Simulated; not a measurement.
# CaSe$_{3}$Cl: settings compared

Launch command:

```bash
dft run input.yaml --threads 1 --pin off --max-ram 2560MiB --backend cpu --events-out ev --progress --plain --runs-dir out
```

Input:

```yaml
crystal:
  lattice:
    - [5.34887, 0.0, 0.0]
    - [0.0, 6.432507, 0.0]
    - [2.536416, 0.0, 7.639919]
  atoms:
    - { symbol: Ca, position: [0.6469, 0.25, 0.7086] }
    - { symbol: Ca, position: [0.3531, 0.75, 0.2914] }
    - { symbol: Cl, position: [0.9465, 0.25, 0.1745] }
    - { symbol: Cl, position: [0.0535, 0.75, 0.8255] }
    - { symbol: Se, position: [0.2844, 0.25, 0.1165] }
    - { symbol: Se, position: [0.7156, 0.75, 0.8835] }
    - { symbol: Se, position: [0.8399, 0.4639, 0.3057] }
    - { symbol: Se, position: [0.1601, 0.9639, 0.6943] }
    - { symbol: Se, position: [0.1601, 0.5361, 0.6943] }
    - { symbol: Se, position: [0.8399, 0.0361, 0.3057] }
  symmetry: { tolerance: 0.0003 }
kpoints:
  mp_grid: { grid: [4, 3, 3], shift: [0, 0, 0] }
magnetization:
  spin_polarized: false
scf:
  occupations: { method: fermi_dirac }
hamiltonian:
  pseudopotentials: { kind: paw }
  xc: pbe
basis:
  ecutwfc: 420
output:
  forces: true
  stress: true
  eigenvalues: true
```

Origin of the cell: a known structure type with other elements, at an estimated volume, so it need not be a known compound.

The smearing width isn't typed, so it takes its default of 0.1 eV.

Output of this run (shortened):

```
SCF iter   1: F=—  HF=-38580.196101 eV  Δρ=9.31e-3  dr2=4.86e-1
SCF iter   2: F=—  HF=-38580.133686 eV  Δρ=5.54e-3  dr2=8.89e-2
SCF iter   3: F=—  HF=-38580.119826 eV  Δρ=1.57e-3  dr2=1.57e-2
SCF iter   4: F=—  HF=-38580.117934 eV  Δρ=4.79e-4  dr2=1.69e-3
SCF iter   5: F=—  HF=-38580.117908 eV  Δρ=1.86e-4  dr2=2.00e-4
SCF iter   6: F=—  HF=-38580.117885 eV  Δρ=6.04e-5  dr2=2.28e-5
SCF iter   7: F=—  HF=-38580.118037 eV  Δρ=2.44e-5  dr2=2.84e-6
SCF iter   8: F=—  HF=-38580.118037 eV  Δρ=7.49e-6  dr2=2.93e-7
SCF iter   9: F=-38580.118037 eV  HF=-38580.118037 eV  Δρ=2.15e-6  dr2=1.46e-8
SCF 1 converged in 9 iterations: F = -38580.118037 eV  dr2 = 1.46e-8
SCF converged after 9 iterations
Free energy (F): -38580.118037 eV
Harris-Foulkes:  -38580.118037 eV  (|F-HF|=9.05e-9)
Internal energy: -38579.971211 eV  (E = F + TS)
E sigma→0 (E₀):  -38580.044624 eV
Entropy (-TS):   -0.146826 eV (-14.683 meV/atom)
Fermi energy:    8.868011 eV
--- Per-component energies (eV) ---
  E_band       = -2814.281013
  E_kinetic    = 1676.798847
  E_local      = -20020.296888  (includes V_loc(G=0)·N_el)
  E_nonlocal   = -3384.193253
  E_hartree    = 9460.906981
  E_xc         = -1140.613495
  E_vxc        = -1210.214716  (∫ρ·V_xc dr)
  E_paw        = -14499.217987  (= ΣΔE_a)
  E_vpaw       = 1201.808088  (= ΣTr[D̂ρ^β])
  E_aug_tail   = -0.003406  (compensation charges beyond the density's cutoff)
  E_ewald      = -10673.352010
  E_smearing   = -0.146826  (= −TS)
  Σ components = -38580.118037   (vs F -38580.118037, Δ=0.00e0)
--- Forces (eV/Å), atoms counted from 1 ---
  atom   1  Ca    -0.014199     0.000000    -0.040576
  atom   2  Ca     0.014199     0.000000     0.040576
  atom   3  Cl   -12.621443     0.000000   -17.776530
[… 2 lines left out …]
  atom   6  Se   -21.629789     0.000000     7.365073
  atom   7  Se    -4.321932    19.553188    12.750100
  atom   8  Se     4.321932    19.553188   -12.750100
  atom   9  Se     4.321932   -19.553188   -12.750100
  atom  10  Se    -4.321932   -19.553188    12.750100
  max |Σ_I F_I| component: 3.55e-15 eV/Å
--- Stress (GPa, compression-positive) ---
       43.011207       0.000000     -21.507049
        0.000000      61.595233       0.000000
      -21.507049       0.000000      32.099718
  P = ⅓ Tr σ = 45.5687 GPa (455.687 kbar)
```

The same input was run again with these changes:

1. `scf.occupations.width` default → 0.001; `scf.occupations.method` fermi_dirac → gaussian
2. `scf.convergence.dr2_threshold` default → 1.0e-06; `hamiltonian.pseudopotentials` { kind: paw } → { kind: paw, source: jth }
3. `total_charge` default → 1
4. `magnetization` { spin_polarized: false } → { spin_polarized: true, initial_magnetization: 40 }; `scf.max_iter` default → 60; typed moments: none

```csv
run,end,SCF iterations,P (GPa),max force component (eV/Å),gap on mesh (eV),moment (μB),ΔE(σ→0) (meV/atom)
base,converged,9,45.57,21.630,none,–,0
1,converged,18,45.50,21.527,none,–,1.03
2,converged,11,46.67,22.141,none,–,–
3,converged,9,–,21.320,–,–,–
4,converged,17,45.57,21.630,none,0.00,0.00
```

Energies are compared only where functional, datasets, charge and starting cell are the same.

Caveats of the base run: no spin, though holes on the anions or broken bonds may carry moments; the given cell is far from equilibrium, with atoms too close or a volume far off; the k mesh is coarse if the cell is a metal.

Run 2: the SCF threshold is loose for forces; the cutoff lies below the datasets' advice.
Run 3: charged cell with a uniform background, whose pressure depends on convention; no moments, though an odd count or open d shells may carry them.
Run 4: a starting moment was lost.

The base run ran for 20 s on 1 thread of Arm Neoverse V1 (shared host), peak memory 0.59 GiB, from the program's own first density.
